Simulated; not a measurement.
## Notes on IrC3

```
C Ir
1.0
     3.81414    0.00000    0.00000
    -1.90707    3.30314    0.00000
     0.00000    0.00000    6.89966
C Ir
6 2
Direct
  0.33330 0.66670 0.58300
  0.66660 0.33330 0.08300
  0.33330 0.66670 0.91700
  0.66670 0.33340 0.41700
  0.00000 0.00000 0.25000
  0.00000 0.00000 0.75000
  0.33330 0.66670 0.25000
  0.66660 0.33330 0.75000
```

Level: PBE, no spin polarisation; 420 eV; 10×10×5 Γ-centred mesh; cold occupations (width 0.1311 eV); the program, fixed geometry.

Where is the largest force?

The largest is on C2 (and as large on other atoms): 0.56 eV/Å, components (0.00, 0.00, 0.56). It makes 180° with the line to a nearest neighbour, Ir8 at 2.30 Å, pointing away from it.

Is it stable against the elements?

2.75 eV an atom against the elements' usual phases (free molecules for gases, crystals otherwise, with no correction for O₂ or N₂), so at this geometry it isn't bound against them. Relaxing would lower it.

What does the stress say?

The pressure is -28.0 GPa (compression positive), so with the atoms held at these fractions the cell would first shrink. The principal stresses -29.1, -29.1, -25.7 GPa differ, so its shape would change too.

What happens at the Fermi level?

It is a metal, with about 2.9 states/eV a cell as the mean within 0.25 eV of the Fermi level, mostly C p (52 %), Ir d (29 %) and C s (17 %).

Origin: a known structure type with other elements, at an estimated volume, so it need not be a known compound. Caveats: atoms or cell far from equilibrium.

The run behind this (8 atoms in its input) took 68 s (wall time) on one thread (processor not recorded). The program was a development build.
